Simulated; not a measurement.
LiAt in the rocksalt structure

Method: PBEsol, scalar-relativistic; no spin polarisation; PAW, 600 eV, 6×6×6 k-mesh, Gaussian smearing of 0.05 eV. The datasets are the program's generated set soft_2.

```
Li At
1.0
     0.00000    3.05045    3.05045
     3.05045    0.00000    3.05045
     3.05045    3.05045    0.00000
Li At
1 1
Cartesian
  3.0504 3.0504 3.0504
  0.0000 0.0000 0.0000
```

The cell came from substitution into a structure type; whether the compound takes it is for experiment to say.

The cell above was scaled in volume, its shape and atoms being fixed by the lattice's symmetry. Energies are counted from the cell above.

Cell and atoms are those of this level's equilibrium.

| V (Å³/atom) | ΔE (meV/atom) | P from the stress (GPa) |
| --- | --- | --- |
| 27.250 | 3.20 | 0.93 |
| 27.817 | 0.78 | 0.44 |
| 28.385 | 0.00 | 0.00 |
| 28.953 | 0.70 | -0.39 |
| 29.520 | 2.73 | -0.74 |

Problem. Do the energies and the pressures agree? Compare −ΔE/ΔV between neighbouring points (1 meV/Å³ = 0.1602 GPa) with the mean of their pressures.

Solution. 
```
interval (Å³/atom)  −ΔE/ΔV (GPa)  mean P (GPa)
    27.25 to 27.82           0.7           0.7
    27.82 to 28.39           0.2           0.2
    28.39 to 28.95          -0.2          -0.2
    28.95 to 29.52          -0.6          -0.6
```
They differ by 0.00 GPa at most.

Problem. What do the two routes give for V0, B0 and B0′?

Solution. A third-order Birch–Murnaghan fit of the energies: V0 = 28.39 Å³/atom, B0 = 21 GPa, B0′ = 4.6. A polynomial of P in ln V, with B = −dP/d ln V at P = 0: V0 = 28.39 Å³/atom, B0 = 21 GPa, B0′ = 4.5.

B0·V0 = 20.8 GPa × 28.39 Å³ = 3.69 eV/atom sets the scale: near the minimum ΔE ≈ ½ B0 V0 x², with x = V/V0 − 1, and a pressure of 0.21 GPa squeezes the volume by about 1 %. At the ends of the curve: x = −4.0 % predicts 3.0 meV/atom and the run gives 3.2; x = +4.0 % predicts 2.9 meV/atom and the run gives 2.7. Compression costs more and expansion less than the parabola says, since the crystal stiffens as it shrinks; B0′ measures that.

No spin–orbit coupling, a notable omission for heavy elements. The cutoff lies a little under the one recommended for one of the datasets.

Time and hardware: 5 of the runs behind this (PBEsol single point; inputs of 2 atoms) needed 0.56 to 2.6 s of wall time each (median 0.59 s), on 4 threads of Arm Neoverse V2. Launch command: `dft run input.yaml --threads 4 --pin off --max-ram 4096MiB --backend cpu --events-out ev --progress --plain --runs-dir out`. The hosts were shared with other jobs. The program was a development build.
